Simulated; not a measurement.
**How far is this Zr4H from the hull?**

Computed with an electronic-structure code, DFT PBE, scalar-relativistic, plane waves, PAW. All cells share a 420 eV cutoff and Γ-centred k meshes spaced at most about 0.3 Å⁻¹ (about 0.25 or finer for metals, 2π included). No spin polarisation.

Formation energies are uncorrected and refer to the elements' standard structures at the same level (H₂ as a molecule).

All energies are static (0 K, no zero-point motion). With hydrogen, zero-point motion can shift formation energies by some tens of meV/atom.

The competitors are the elements and 3 reference phases of this chemical system (from databases or known types: ZrH, ZrH2, ZrH3), relaxed at the same level; other known phases may be missing.

The candidate was reached from: random cell.

Space group P4/m (No. 83). a = 5.757 Å, b = 5.757 Å, c = 2.982 Å, α = 90.00°, β = 90.00°, γ = 90.00°
| atom | site | symmetry | x | y | z |
| --- | --- | --- | --- | --- | --- |
| Zr | 4j | m.. | 0.6829 | 0.8206 | 0.0000 |
| H | 1b | 4/m.. | 0.0000 | 0.0000 | 0.5000 |

Q: Into what would it decompose?

A: Its formation energy is 0.425 eV/atom. The lowest competing mixture at this composition is this:

| phase | space group | source | share of atoms | ΔE_f (eV/atom) |
| --- | --- | --- | --- | --- |
| Zr | - | element | 0.6000 | -0.0009 |
| ZrH | P4_2/mmc (No. 131) | COD | 0.4000 | -0.433 |

The lowest database cell of Zr (-0.0009) lies slightly below the reference, hence the non-zero entry.

The mixture lies at -0.174 eV/atom, and the candidate lies 0.60 eV/atom above it. The candidate matches no cell in the subsets of the Crystallography Open Database and the Materials Project at hand. The margin is far too high for a likely synthesis.
